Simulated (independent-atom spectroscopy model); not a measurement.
Electron backscattering and penetration of DyGa₅Co

Material: DyGa₅Co, density 8.048 g/cm³ (from a DFT-relaxed cell). Monte Carlo simulation with 6000 electron tracks, free-atom Dirac elastic cross sections and the Joy-Luo stopping power; no straggling, secondaries or channelling.

Beam tilt 0° from the normal.

```csv
beam (keV),backscatter coefficient,mean exit energy / beam energy,depth holding 99 % of tracks (nm),median deposition depth (nm),radius holding 90 % of exits (nm)
5,0.34,0.71,130,40,69
20,0.35,0.71,1200,350,640
25,0.35,0.72,1700,510,920
```

Run: 1.4 s of CPU time on 1 thread of Intel(R) Xeon(R) Processor @ 2.60GHz (shared host), peak memory 0.87 GiB.
